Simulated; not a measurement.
The relaxed structure here is a generated cell of AlNi: the first start was made by placing the elements on the sites of a structure type, and the end was not matched to a known phase here, so it may be hypothetical. Known forms of AlNi include space group No. 221.

The end point of a relaxation of AlNi. Space group Pbcm (No. 57). Level of theory: r2SCAN (plane waves to 500 eV, PAW, scalar-relativistic).

Space group Pbcm (No. 57); a = 5.018 Å, b = 4.519 Å, c = 4.295 Å, α = β = γ = 90.00°

| atom | site | symmetry | x | y | z |
|---|---|---|---|---|---|
| Al | 4d | ..m | 0.6608 | 0.4356 | 0.2500 |
| Ni | 4d | ..m | 0.1455 | 0.4278 | 0.2500 |

```json
{
  "volume_per_atom": "12.17 Å³",
  "band_gap": "zero (metallic)",
  "Density of states at the Fermi level": "about 0.51 states/eV/atom (0.05 eV Fermi–Dirac broadening, 9×10×11 k-mesh)",
  "shortest_distances": "Al–Ni 2.43 Å; Ni–Ni 2.68 Å; Al–Al 2.72 Å",
  "k-mesh": "9×10×11"
}
```

Band energies at high-symmetry points (eV from the Fermi level; labels of this space group; no spin-orbit coupling), from −5 eV up to 2.3 eV:

```json
[
 {"point": "Γ", "energies": "-4.90 -4.40 -4.10 -3.34 -2.85 -2.77 -2.67 -2.67 -2.39 -2.08 -1.99 -1.95 -1.84 -1.71 -1.61 -1.58 -1.54 -1.51 -1.01 -0.70 -0.70 -0.67 0.24"},
 {"point": "X", "energies": "-4.66 -4.59 -4.48 -4.39 -4.02 -3.28 -2.99 -2.90 -2.87 -2.47 -2.01 -2.00 -1.98 -1.98 -1.94 -1.77 -1.65 -1.55 -1.40 -1.04 -0.68 -0.40 -0.26 -0.15 0.39 0.60 2.00"},
 {"point": "S", "energies": "-3.77 -3.77 -3.64 -3.64 -3.17 -3.17 -2.54 -2.54 -2.19 -2.19 -2.04 -2.04 -1.88 -1.88 -1.47 -1.47 -1.47 -1.47 -1.15 -1.15 0.94 0.94 1.32 1.32"},
 {"point": "Y", "energies": "-4.75 -4.75 -4.00 -4.00 -3.45 -3.45 -3.41 -3.41 -2.90 -2.90 -2.39 -2.39 -2.10 -2.10 -1.68 -1.68 -1.55 -1.55 -1.50 -1.50 -1.47 -1.47 0.00 0.00 0.55 0.55 1.99 1.99"},
 {"point": "Z", "energies": "-4.90 -4.90 -3.96 -3.96 -3.56 -3.56 -3.15 -3.15 -2.60 -2.60 -2.58 -2.58 -2.27 -2.27 -1.63 -1.63 -1.61 -1.61 -1.40 -1.40 -1.25 -1.25 -0.29 -0.29 -0.27 -0.27 1.82 1.82"},
 {"point": "U", "energies": "-3.75 -3.75 -3.72 -3.72 -2.82 -2.82 -2.77 -2.77 -2.55 -2.55 -1.96 -1.96 -1.75 -1.75 -1.72 -1.72 -1.56 -1.56 -0.91 -0.91 0.62 0.62 0.84 0.84 1.28 1.28"},
 {"point": "R", "energies": "-2.64 -2.64 -2.64 -2.64 -2.51 -2.51 -2.51 -2.51 -1.63 -1.63 -1.63 -1.63 -1.31 -1.31 -1.31 -1.31 -0.63 -0.63 -0.63 -0.63"},
 {"point": "T", "energies": "-3.90 -3.90 -3.90 -3.90 -2.74 -2.74 -2.74 -2.74 -2.09 -2.09 -2.09 -2.09 -1.77 -1.77 -1.77 -1.77 -1.18 -1.18 -1.18 -1.18 -0.71 -0.71 -0.71 -0.71"}
]
```

No spin polarisation in the result. A magnetic state may lie lower.

The run could not lose the symmetry of its start: the end is stationary, and may be a saddle point rather than a minimum.

It was reached from a disturbed copy of a P4/nmm (No. 129) cell (AFLOW prototype AB_tP4_129_c_c (B11, as in TiCu)), against which it lies -0.04 eV/atom.
